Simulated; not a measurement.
BeCo:
```
CELL_PARAMETERS angstrom
      2.57262     0.00000     0.00000
      0.00000     2.57262     0.00000
      0.00000     0.00000     2.57262
ATOMIC_POSITIONS crystal
  Be 0.00000 0.00000 0.00000
  Co 0.50000 0.50000 0.50000
```
The run started spin-polarised and ended ferromagnetic.

Relaxed with r²SCAN.

Problem. Which orbitals make up the states near the Fermi level in DFT-r²SCAN with PAW potentials?

Solution. Within 0.5 eV of the Fermi level: Co 3d 89 %, outside the projected shells 5 %. Projections are on Löwdin-orthogonalised atomic valence shells; empty p or d shells of many metals are not among them.

Problem. Tabulate the density of states.

Solution. States/eV per cell of 2 atoms, in 0.25 eV bins, energy from the Fermi level.

```tsv
E (eV)	total	Co 3d	Co 4s	Be 2s
-7.85	0.23	0.01	0.13	0.09
-7.60	0.25	0.01	0.13	0.10
-7.35	0.27	0.02	0.14	0.10
-7.10	0.30	0.02	0.15	0.11
-6.85	0.32	0.03	0.17	0.11
-6.60	0.37	0.05	0.19	0.12
-6.35	0.40	0.06	0.20	0.12
-6.10	0.40	0.07	0.19	0.12
-5.85	0.40	0.08	0.18	0.12
-5.60	0.41	0.10	0.17	0.13
-5.35	0.44	0.13	0.15	0.14
-5.10	0.52	0.20	0.14	0.16
-4.85	0.97	0.55	0.10	0.28
-4.60	1.27	0.69	0.06	0.46
-4.35	0.90	0.51	0.07	0.25
-4.10	0.79	0.47	0.11	0.14
-3.85	1.16	0.75	0.16	0.12
-3.60	1.59	1.08	0.21	0.11
-3.35	1.58	1.12	0.17	0.10
-3.10	1.83	1.43	0.12	0.09
-2.85	1.88	1.58	0.05	0.05
-2.60	2.28	1.99	0.02	0.03
-2.35	1.84	1.59	0.00	0.02
-2.10	1.58	1.34	0.00	0.02
-1.85	2.31	2.02	0.02	0.05
-1.60	1.77	1.55	0.02	0.04
-1.35	2.88	2.65	0.04	0.06
-1.10	3.50	3.27	0.06	0.05
-0.85	2.76	2.58	0.04	0.05
-0.60	3.18	2.94	0.07	0.06
-0.35	2.54	2.31	0.06	0.05
-0.10	1.92	1.72	0.04	0.05
0.15	1.52	1.36	0.04	0.04
0.40	0.67	0.53	0.03	0.04
0.65	0.42	0.30	0.03	0.03
0.90	0.41	0.28	0.03	0.03
1.15	0.45	0.28	0.05	0.02
1.40	0.77	0.48	0.14	0.03
1.65	0.68	0.39	0.11	0.04
1.90	0.98	0.57	0.18	0.05
2.15	0.75	0.37	0.13	0.06
2.40	0.64	0.27	0.11	0.06
2.65	0.57	0.21	0.09	0.06
2.90	0.51	0.17	0.07	0.05
3.15	0.46	0.14	0.06	0.05
3.40	0.42	0.11	0.05	0.05
3.65	0.38	0.09	0.04	0.04
3.90	0.35	0.07	0.03	0.03
4.15	0.31	0.06	0.03	0.03
4.40	0.28	0.05	0.02	0.02
4.65	0.25	0.04	0.02	0.02
```

Space group Pm-3m (CsCl type). The first step of the workflow began from a Materials Project structure, measured or hypothetical; the Crystallography Open Database files this formula in space group No. 221, but the cells were not matched. Whether it is the stable phase at ambient conditions was not checked. Symmetry was held in the r²SCAN relaxation; its stability against distortions is not shown here. Magnetic state: ferromagnetic, chosen from 4 collinear starts compared on coarse meshes (ties went to the first, and starts can fall back to one state), not a proven ground state. Other orbital occupations within this spin state were not tried. For itinerant 3d metals, meta-GGAs of the SCAN family and hybrids are commonly reported to give too large moments.

Potentials: the later of the program's two PAW sets.
